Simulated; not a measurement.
Input file for the unnamed code:

Unnamed-code input:
```yaml
crystal:
  lattice:
    - [3.8422930949, 0.0, 0.0]
    - [0.0, 3.8422930949, 0.0]
    - [0.0, 0.0, 4.4847350394]
  atoms:
    - { symbol: Ti, position: [0.5, 0.5, 0.4749812325] }
    - { symbol: Pb, position: [0.0, 0.0, 0.0234909673] }
    - { symbol: O, position: [0.5, 0.5, 0.8632484189] }
    - { symbol: O, position: [0.5, 0.0, 0.3721396906] }
    - { symbol: O, position: [0.0, 0.5, 0.3721396906] }
kpoints:
  mp_grid: { grid: [4, 4, 4] }
hamiltonian:
  xc: hse06
  pseudopotentials: { kind: paw }
scf:
  n_extra_bands: 6
  occupations: { method: fixed }
output:
  eigenvalues: true
  eigenstates:
    e_range: [-9.0, 11.2]
    kpoints:
      - [0.0, 0.5, 0.0]  # VBM
      - [0.0, 0.0, 0.5]  # CBM
      - [0.0, 0.0, 0.0]  # GAMMA
      - [0.0, 0.0, 0.5]  # Z
      - [0.5, 0.5, 0.0]  # M
      - [0.5, 0.5, 0.5]  # A
      - [0.0, 0.5, 0.5]  # R
      - [0.0, 0.5, 0.0]  # X
```

Output (shortened):

```
Pseudopotentials: kind: paw
Pseudopotential: Ti, paw, valence charge 12
Pseudopotential: Pb, paw, valence charge 14
Pseudopotential: O, paw, valence charge 6
Functional definition: HSE06
davidson cushion auto → on  (no smearing: the cushion is to keep the highest requested band from converging to the state above it …
Crystal: 5 atoms, lattice volume = 66.209 Å³
Basis set: ecut = 420 eV, 1319 PW (Γ)
Bands: 28, of which v1, the nominal top of the filled ones, is band 22 counted from 1 (21 counted from 0)
Symmetry: 8 space group operations
Space group: P4mm (ITA 99), of the structure as read, at distance tolerance 4.0e-5 Å
k-points: 18 of 64 (time reversal used)
PAW frozen core: Ti, regenerated for the run's functional, and the local potential with it
PAW frozen core: Pb, regenerated for the run's functional, and the local potential with it
PAW frozen core: O, regenerated for the run's functional, and the local potential with it
Initial wavefunctions: pseudopotential atomic-orbital guess
Eigensolver: davidson
Functional: x = pbe(κ = 0.804, μ = 0.2195149727645171), c = pbe(β = 0.06672455060314922), warm-up for x = pbe(κ = 0.804, μ = 0.2195149727645171) + 0.25 (exact …
SCF iter   1: F=—  HF=-16112.517965 eV  |F-HF|=—  |Δ(HF+E_count)|=         —  Δρ=2.16e-3  dr2=2.01e-3  ethr=1.77e-3  ⟨swp⟩=5.4  Hψ=2154  notcnv=0
preconditioner: auto → none
SCF iter   2: F=—  HF=-16112.520131 eV  |F-HF|=—  |Δ(HF+E_count)|=   2.17e-3  Δρ=1.02e-3  dr2=4.37e-4  ethr=4.56e-6  ⟨swp⟩=5.0  Hψ=1946  notcnv=0
SCF iter   3: F=-16112.520156 eV  HF=-16112.520263 eV  |F-HF|=1.07e-4  |Δ(HF+E_count)|=   1.32e-4  Δρ=7.80e-4  dr2=2.78e-4  ethr=9.93e-7  ⟨swp⟩=3.9  Hψ=1312  notcnv=0
SCF 1 stopped early in 3 iterations: F = -16112.520156 eV  dr2 = 2.78e-4
Crystal: 5 atoms, lattice volume = 66.209 Å³
Initial density: handed on by an earlier stage of this run
Initial wavefunctions: those handed on with the density
Functional: x = pbe(κ = 0.804, μ = 0.2195149727645171) + 0.25 (exact − pbe) at short range (hse, ω = 0.20786987370883472 Å⁻¹), c = pbe(β = 0.06672455060314922); HSE06 as pw.x's `hse` composes it (authors' and Libxc's form: `xc: wpbeh`)
Exchange kernel: α = 0.2500, screened, ω = 0.2079 Å⁻¹, Wigner–Seitz truncation, v(0) = 1034.5057 eV·Å³, q-mesh 4×4×4, nearest image of the exchange supercell L …
Frozen-core exchange: fock
SCF iter   1: F=—  HF=-16115.101026 eV  |F-HF|=—  |Δ(HF+E_count)|=         —  Δρ=2.67e-2  dr2=7.01e-1  ethr=6.31e-6  ⟨swp⟩=7.7  Hψ=2657  notcnv=0
preconditioner: auto → none
SCF iter   2: F=—  HF=-16115.086036 eV  |F-HF|=—  |Δ(HF+E_count)|=   1.50e-2  Δρ=3.27e-2  dr2=8.23e-1  ethr=6.31e-6  ⟨swp⟩=7.1  Hψ=2364  notcnv=0
SCF iter   3: F=—  HF=-16114.932277 eV  |F-HF|=—  |Δ(HF+E_count)|=   1.54e-1  Δρ=4.62e-3  dr2=1.33e-2  ethr=6.31e-6  ⟨swp⟩=5.2  Hψ=2105  notcnv=0
SCF iter   4: F=—  HF=-16114.958187 eV  |F-HF|=—  |Δ(HF+E_count)|=   2.59e-2  Δρ=3.26e-3  dr2=7.98e-3  ethr=6.31e-6  ⟨swp⟩=3.9  Hψ=1576  notcnv=0
SCF iter   5: F=—  HF=-16114.956113 eV  |F-HF|=—  |Δ(HF+E_count)|=   2.07e-3  Δρ=1.08e-3  dr2=4.96e-4  ethr=6.31e-6  ⟨swp⟩=4.1  Hψ=1457  notcnv=0
SCF iter   6: F=—  HF=-16114.956519 eV  |F-HF|=—  |Δ(HF+E_count)|=   4.06e-4  Δρ=8.12e-4  dr2=4.08e-4  ethr=1.00e-6  ⟨swp⟩=3.3  Hψ=1315  notcnv=0
iter 7 solved again at ethr=1.59e-8 eV; its pass at ethr=9.07e-7 eV (dr2=7.00e-6 eV) is discarded
SCF iter   7: F=-16114.956417 eV  HF=-16114.956424 eV  |F-HF|=7.18e-6  |Δ(HF+E_count)|=   9.50e-5  Δρ=1.21e-4  dr2=1.76e-5  ethr=1.59e-8  ⟨swp⟩=4.0  Hψ=2703  notcnv=0
SCF 2 stopped early in 7 iterations: F = -16114.956417 eV  dr2 = 1.76e-5
hybrid outer 1: dexx = +3.000e-2 eV, tail = 1.25e-4 eV
Crystal: 5 atoms, lattice volume = 66.209 Å³
Exchange kernel: α = 0.2500, screened, ω = 0.2079 Å⁻¹, Wigner–Seitz truncation, v(0) = 1034.5057 eV·Å³, q-mesh 4×4×4, nearest image of the exchange supercell L …
Frozen-core exchange: fock
SCF iter   1: F=—  HF=-16114.955500 eV  |F-HF|=—  |Δ(HF+E_count)|=         —  Δρ=2.01e-4  dr2=2.84e-5  ethr=1.43e-6  ⟨swp⟩=3.2  Hψ=1202  notcnv=0
preconditioner: auto → none
iter 2 solved again at ethr=7.13e-10 eV; its pass at ethr=5.72e-8 eV (dr2=3.14e-7 eV) is discarded
SCF iter   2: F=—  HF=-16114.955496 eV  |F-HF|=—  |Δ(HF+E_count)|=   4.08e-6  Δρ=4.01e-5  dr2=8.10e-7  ethr=7.13e-10  ⟨swp⟩=3.7  Hψ=2734  notcnv=0
SCF iter   3: F=—  HF=-16114.955498 eV  |F-HF|=—  |Δ(HF+E_count)|=   2.38e-6  Δρ=2.90e-5  dr2=4.60e-7  ethr=7.13e-10  ⟨swp⟩=4.6  Hψ=1692  notcnv=0  defer=1
SCF iter   4: F=-16114.955498 eV  HF=-16114.955498 eV  |F-HF|=1.22e-8  |Δ(HF+E_count)|=   1.08e-7  Δρ=4.89e-6  dr2=1.75e-8  ethr=7.13e-10  ⟨swp⟩=3.5  Hψ=1333  notcnv=0
SCF 3 converged in 4 iterations: F = -16114.955498 eV  dr2 = 1.75e-8
hybrid outer 2: dexx = +2.260e-6 eV, tail = 7.86e-8 eV, Δε = 4.58e-3 eV (about 1.38e-4 eV left of the loop's levels)
NSCF: frozen V_eff on 8 k-points
hybrid SCF converged: 2 outer / 11 inner (+3 warm-up), last move |dexx| = 2.26e-6 eV, tail = 7.86e-8 eV
Stability not checked (fock_operator)
Free energy (F): -16114.955498 eV
Frozen-core exchange: fock
Harris-Foulkes:  -16114.955498 eV  (|F-HF|=1.22e-8)
Internal energy: -16114.955498 eV  (E = F + TS)
E sigma→0 (E₀):  -16114.955498 eV
Fermi energy:    9.139718 eV
--- Per-component energies (eV) ---
  E_band       = -296.196136
  E_kinetic    = 1088.087357
  E_local      = -2842.204112  (includes V_loc(G=0)·N_el)
  E_nonlocal   = 491.334153
  E_hartree    = 1099.265543
  E_xc         = -434.199708
  E_vxc        = -430.730249  (∫ρ·V_xc dr)
  E_exx        = -129.162252  (= α·E_x^exact, valence–valence)
  E_paw        = -11904.343851  (= ΣΔE_a)
  E_vpaw       = -542.898218  (= ΣTr[D̂ρ^β])
  E_aug_tail   = 0.007460  (compensation charges beyond the density's cutoff)
  E_ewald      = -3483.819082
  E_core_change = 0.078994  (= ΣΔE_core)
  E_smearing   =  0.000000  (= −TS)
  E_closure    =  0.000000  (closes the sum)
  Σ components = -16114.955498   (vs F -16114.955498, Δ=0.00e0)
  [band-id]    e_kinetic+e_local+e_nonlocal+2·e_hartree+e_vxc+2·e_exx+e_vpaw+e_augmentation_tail = -296.197027   (vs E_band -296.196136, Δ=-8.91e-4)
--- Band table (eV; the first three rows and the last of 18) ---
  k-point 0: bands = ["-52.2207", "-27.0418", "-26.8118", "-26.8118", "-11.0735", "-9.9772", "-9.6504", "-7.8240", "-7.8240", "-7.7682", "-7.7468", "-7.6424", "2.2342", "4.4854", "4.4854", "5.5665", "5.9211", "5.9211", "6.1622", "6.4536", "7.3499", "7.3499", "12.2056", "13.8821", "13.8821", "14.7681", "15.1525", "15.9141"]
  k-point 1: bands = ["-52.2206", "-27.0472", "-26.8115", "-26.8115", "-10.9638", "-9.9595", "-9.6615", "-7.8296", "-7.8296", "-7.7678", "-7.7462", "-7.6667", "1.5888", "4.3950", "4.3950", "5.5919", "6.0318", "6.0318", "6.4150", "6.8064", "7.3613", "7.3613", "12.2038", "14.0934", "14.0934", "14.2903", "14.7847", "15.9464"]
  k-point 2: bands = ["-52.2206", "-27.0528", "-26.8113", "-26.8113", "-10.8445", "-9.9415", "-9.6810", "-7.8351", "-7.8351", "-7.7674", "-7.7454", "-7.6913", "1.1220", "4.3102", "4.3102", "5.1663", "6.1465", "6.1465", "6.3762", "7.3628", "7.3628", "8.0021", "12.2018", "12.8518", "14.3275", "14.3275", "14.7996", "16.6629"]
  k-point 17: bands = ["-52.2172", "-27.0437", "-26.8846", "-26.8846", "-9.9545", "-9.9545", "-9.6547", "-7.7477", "-7.7367", "-7.6178", "-7.4689", "-7.4689", "1.3222", "3.4045", "3.5776", "3.5776", "4.3639", "4.8754", "5.1772", "7.6149", "7.6149", "8.2286", "13.4819", "13.4819", "14.2926", "15.8842", "16.6618", "16.6618"]
  band table: 28 of 28 bands, residual norms ≤ 1.0e-3 eV
```

Cost: very roughly 100 core-seconds on shared cores.

The points marked VBM and CBM come from a semilocal run.

Its axis ratio c/a = 1.17 departs by over 6 % from that of the usual cell of this phase: another minimum, or an error of the functional. The cell was relaxed with r²SCAN under the symmetry of its start; phonons on a q-mesh show no instability. The run is not spin-polarised. Spin–orbit coupling is left out wherever it is not named.

Potentials: the later of the program's two PAW sets.

The unnamed code is a plane-wave DFT program.
